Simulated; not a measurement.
According to r²SCAN (plane waves, PAW), NbCuN$_{2}$ in the trigonal phase (R-3m; Nb on 3b, Cu on 3a, N on 6c) relaxes to a = 3.145 Å, c = 17.345 Å. Nb has 6 nearest neighbours from 2.10 Å (octahedral); Cu has 2 nearest neighbours from 1.83 Å (linear). Its formation energy from the elements is -0.57 eV/atom, with no fitted shifts.

It is gapped at this level: 0.45 eV (indirect). The valence maximum lies at T and the conduction minimum at L (3 equivalent valleys). Gap from r²SCAN with spin–orbit coupling: 0.41 eV. Electrons at the band edge weigh 0.15, 0.38, 1.1 mₑ (principal values). The magnetic state found is non-magnetic (starting moments vanished).

The bulk modulus is 208 GPa. Bader charges are Nb +2.48, Cu +0.59, N -1.53 e.

The start of the workflow was typed in or built on a structure type; neither database checked (COD, Materials Project) lists it. Its standing as an ambient phase is unchecked. The r²SCAN relaxation kept the symmetry of its start; whether a distortion lowers the energy is not shown. The workflow began spin-polarised and lost its moments. The references are the lowest solids computed at this level, not always the standard phases (solids in place of the gases). Scalar-relativistic: spin–orbit coupling is off unless named, which matters more the heavier the elements.

Potentials: the earlier of the program's two PAW sets. The files were generated under PBE; for other functionals the program regenerates the frozen cores, and for LDA and PBEsol the local potential too.
